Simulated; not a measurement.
# Energy landscape near a Ca₃Mg structure

All numbers below come from DFT PBE, scalar-relativistic, plane waves, PAW.

Plane waves to 420 eV, a k mesh through Γ of 10×10×10 on the computed 4-atom cell and Gaussian smearing (0.10 eV); no spin polarisation.

Reference cell:

```xyz
4
Lattice="0.0000 4.1599 4.1599 4.1599 0.0000 4.1599 4.1599 4.1599 0.0000" Properties=species:S:1:pos:R:3 pbc="T T T"
Ca    4.1599    4.1599    4.1599
Ca    2.0800    2.0800    2.0800
Ca    6.2399    6.2399    6.2399
Mg    0.0000    0.0000    0.0000
```

Each variant moves atoms of this cell by the vectors given, if any (Å), and then applies a symmetric strain (tensor components, Cartesian axes). The reference cell isn't relaxed at this level. Energies are per atom at zero smearing, counted from the lowest variant. Pressure is positive in compression.

1. strain (xx yy zz yz xz xy, %) 3.47 3.47 3.47 0.00 0.00 0.00
2. strain (xx yy zz yz xz xy, %) 2.60 2.60 2.60 0.00 0.00 0.00
3. strain (xx yy zz yz xz xy, %) -2.72 -2.72 -2.72 0.00 0.00 0.00

```
result  ΔE (meV/atom) P (GPa)
     A            9.5    -1.72
     B            0.0    -1.36
     C            2.0     1.86
```

Which variant gave which result?

A is 1, B is 2, C is 3. The pressure falls as the cell grows: from the smallest volume to the largest the variants are 3, 2, 1.

Run times: 3 timed runs behind this (PBE single point; inputs of 4 atoms) took 7.2 to 10 s of wall time each, on one thread (processor not recorded). The program was a development build.
